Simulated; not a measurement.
NiTe₂:
```
NiTe2
1.0
    3.88507     0.00000     0.00000
   -1.94253     3.36457     0.00000
    0.00000     0.00000     5.35543
Ni Te
1 2
Cartesian
  0.00000   0.00000   0.00000
  0.00000   2.24304   1.31075
  1.94253   1.12152   4.04467
```

Relaxed with PBE in a plane-wave PAW code. Indices refer to the conventional cell of P-3m1, a = b = 3.885 Å, c = 5.355 Å, α = β = 90.00°, γ = 120.00°.

Q: Simulate the powder diffraction pattern (neutron, λ = 1.5401 Å; lines above 1 %) up to 2θ = 90°.

A: Simulated powder pattern, neutron, λ = 1.5401 Å (kinematic, ideal powder, no thermal factors, coherent scattering alone; the 30 strongest lines at most, above 1 %, up to 2θ = 90°):

```
2θ (°)  d (Å)  I/Imax (%)                    hkl
------  -----  ----------  ---------------------
16.53   5.355          32                 (0001)
26.46   3.365         6.9             (1 0 -1 0)
31.36   2.849         100             (0 1 -1 1)
43.13   2.095          72  (0 1 -1 2)+(1 0 -1 2)
46.71   1.943          58             (1 1 -2 0)
49.88   1.826          25             (1 1 -2 1)
51.11   1.785         2.9                 (0003)
54.48   1.682         1.9             (2 0 -2 0)
57.34   1.605          35             (2 0 -2 1)
58.46   1.577          36  (1 0 -1 3)+(0 1 -1 3)
65.45   1.424          37  (2 0 -2 2)+(0 2 -2 2)
70.22   1.339          10                 (0004)
71.73   1.314          10             (1 1 -2 3)
74.53   1.272         2.4             (2 1 -3 0)
76.49   1.244         2.6  (1 0 -1 4)+(0 1 -1 4)
76.98   1.237          46             (1 2 -3 1)
77.95   1.224          25  (0 2 -2 3)+(2 0 -2 3)
84.19   1.149          54  (1 2 -3 2)+(2 1 -3 2)
86.72   1.122          24             (3 0 -3 0)
88.62   1.102          47             (1 1 -2 4)
89.10   1.098          11  (3 0 -3 1)+(0 3 -3 1)
```

The first step of the workflow began from a Materials Project structure, measured or hypothetical; the Crystallography Open Database files this formula in space group No. 164, but the cells were not matched. Its standing as an ambient phase is unchecked. The PBE relaxation kept the symmetry of its start; whether a distortion lowers the energy is not shown. No spin polarisation was allowed. A crystal of weakly bound layers computed without a dispersion correction: the cell and the soft elastic constants depend strongly on that. Scalar-relativistic: spin–orbit coupling is off unless named, which matters more the heavier the elements.

Potentials: the earlier of the program's two PAW sets.
